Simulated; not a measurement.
LiCl (rock salt, space group No. 225) at seven volumes, DFT-r²SCAN with PAW potentials, scaled uniformly. One row is withheld.

```csv
V (Å³/atom),P (GPa),gap on the k-mesh (eV)
15.198,4.04,7.69
15.699,2.47,7.65
16.200,?,?
16.701,0.00,7.29
17.202,-0.96,7.11
17.703,-1.78,6.94
18.205,-2.48,6.78
```

Question: Fit the shown pressures and predict the withheld one.

Answer: P = (3/2)B₀(x^(7/2) − x^(5/2))[1 + (3/4)(B′ − 4)(x − 1)] with x = (V₀/V)^(2/3). Least squares on the six rows gives V₀ = 16.702 Å³/atom, B₀ = 34.8 GPa, B′ = 4.40. At V = 16.200, x = 1.0206 and P = 1.14 GPa. The run itself gave 1.14 GPa.

Question: Do the same for the gap.

Answer: A parabola in y = ln(V/V₀) gives E_g = 7.30 + (-5.4)y + (-10)y² eV; at y = -0.0305 that is 7.45 eV. The run gave 7.49 eV. The parabola is only a rough guide here: the gap rises steadily on compression but almost stops between the two smallest volumes, the sign of a kink where another k-point takes over a band edge. A smooth fit blurs that kink, and its curvature isn't that of either branch.

Space group Fm-3m (rock salt). The r²SCAN relaxation kept the symmetry of its start.

Potentials: the later of the program's two PAW sets.
